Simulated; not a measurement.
InAs in space group P6_3mc (No. 186; In on 2a, In on 2b, As on 2a, As on 2b) under volume change, plane-wave PAW HSE06, shape and atoms relaxed at each volume.

```csv
V (Å³/atom),E − E(relaxed) (meV/atom),P (GPa),gap on the k-mesh (eV)
25.918,?,?,?
26.773,?,?,?
27.627,4.9,1.89,0.56
28.482,0.0,-0.01,0.38
29.336,4.4,-1.61,0.21
30.191,16.7,-2.94,0.05
```

Q: Complete the blanks.

A: 
- 26.773, E − E(relaxed) (meV/atom): 20.8
- 26.773, P (GPa): 4.13
- 26.773, gap on the k-mesh (eV): 0.75
- 25.918, E − E(relaxed) (meV/atom): 49.7
- 25.918, P (GPa): 6.79
- 25.918, gap on the k-mesh (eV): 0.94

Q: What does a third-order Birch–Murnaghan fit give for V₀, B₀ and B′?

A: V₀ = 28.48 Å³/atom, B₀ = 57.8 GPa, B′ = 4.7.

The cell is a constructed one: a structure type filled with these elements; the Crystallography Open Database copy checked does not list it. It is not the phase usual at ambient conditions (space group No. 216). Symmetry was held in the HSE06 relaxation; whether a distortion lowers the energy is not shown. Spin–orbit coupling is left out wherever it is not named.

Potentials: the later of the program's two PAW sets.
